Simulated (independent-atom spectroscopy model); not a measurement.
Calculated: angle-resolved photoelectron peak ratio of a uniform film on a substrate, with effective attenuation lengths from TPP-2M inelastic mean free paths (nominal band gaps) corrected for elastic scattering by the single-scattering albedo, Dirac-Hartree-Slater cross sections, magic-angle geometry in the dipole approximation. Angles are from the surface normal. Film MgO (3.3 g/cm³) on Al₂O₃ (3.95 g/cm³), photon energy 1486.7 eV, peaks Mg 1s (film) and Al 2s (substrate).

Attenuation lengths: 0.563 nm for the film peak in the film, 2.85 nm for the substrate peak in the film and 2.81 nm in the substrate.

Task: The model is R = R∞·[1 − exp(−d/(L_f cos θ))]/exp(−d/(L_s cos θ)), with L_f and L_s the lengths of the film and substrate peaks in the film, and R∞ = 3.213 the ratio of the two bulk signals. How thick is the film?

| emission angle (°) | film/substrate ratio |
| --- | --- |
| 0 | 70.2 |
| 10 | 73.6 |
| 20 | 85.6 |
| 30 | 113 |
| 40 | 180 |
| 45 | 252 |

Result: d = 8.8 nm. At normal emission 1 − exp(−d/L_f) = 1.00 and exp(−d/L_s) = 0.0458, which gives R ≈ 70.2.
